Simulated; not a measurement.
Here is the system:

B:
```yaml
crystal:
  lattice:
    - [4.14421, 0.00000, 0.00000]
    - [0.00000, 4.14421, 0.00000]
    - [0.00000, 0.00000, 4.14421]
  atoms:
    - { symbol: B, position: [0.19533, 0.50000, 0.50000] }
    - { symbol: B, position: [0.80467, 0.50000, 0.50000] }
    - { symbol: B, position: [0.50000, 0.19533, 0.50000] }
    - { symbol: B, position: [0.50000, 0.80467, 0.50000] }
    - { symbol: B, position: [0.50000, 0.50000, 0.19533] }
    - { symbol: B, position: [0.50000, 0.50000, 0.80467] }
```

This is the PBEsol-relaxed structure.

All from plane-wave PAW PBEsol, unless another level is named. Predict the electronic character.

metallic (no gap).

And the density of states at the Fermi level?

0.66 states/eV per atom (mean over ±0.08 eV).

Space group Pm-3m. The start of the workflow was typed in or built on a structure type; neither database checked (COD, Materials Project) lists it. It is not the phase usual at ambient conditions (space group No. 166). The PBEsol relaxation kept the symmetry of its start; its stability against distortions is not shown here.

Potentials: the earlier of the program's two PAW sets. The files were generated under PBE; for other functionals the program regenerates the frozen cores, and for LDA and PBEsol the local potential too.
